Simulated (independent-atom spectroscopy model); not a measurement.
GdMgIn: X-ray fluorescence

Material: GdMgIn, density 6.346 g/cm³ (from a DFT-relaxed cell). Calculated with the Sherman equation for a thick sample under monochromatic light: primary fluorescence only, ideal detector. Only a fixed set of main lines is modelled (Kα, Kβ; from Sc Lℓ, Lη, Lα, Lβ1-4,6,15, Lγ1-3; from Gd Mα and Mβ, which are rough), and Siegbahn partners within 80 eV are merged at their weighted mean. Lines under 1 keV or 0.3 % are left out.

Input settings:

```yaml
task: "xrf"
elements: ["Gd", "Mg", "In"]
counts: [1, 1, 1]
density: 6.346   # g/cm^3
photon_energy: 40.0   # keV
incidence_angle: 45   # deg
take_off_angle: 45   # deg
```

Conditions: 40 keV photons, incidence 45°, take-off 45° from the surface.

| energy (keV) | assignment | relative intensity | depth (μm) |
| --- | --- | --- | --- |
| 3.286 | In Lα1,2 | 0.32 | 1.4 |
| 6.054 | Gd Lα1,2 | 0.52 | 3.4 |
| 6.713 | Gd Lβ1 | 0.45 | 4.4 |
| 24.002 | In Kα2 | 52.6 | 37 |
| 24.210 | In Kα1 | 100.0 | 37 |
| 27.263 | In Kβ1,3 | 33.6 | 45 |
| 27.863 | In Kβ2 | 6.3 | 47 |

The depth is the 1/e sampling depth of each line in this geometry.

**Question.** How do the shares of the listed intensity compare with the atomic fractions?

**Answer.** In: 99.5 % of the intensity, 33.3 % of the atoms; Gd: 0.5 % of the intensity, 33.3 % of the atoms. Excitation, fluorescence yield and absorption in the matrix differ from line to line. No peak is listed for Mg (not excited, outside the range or under the cut).
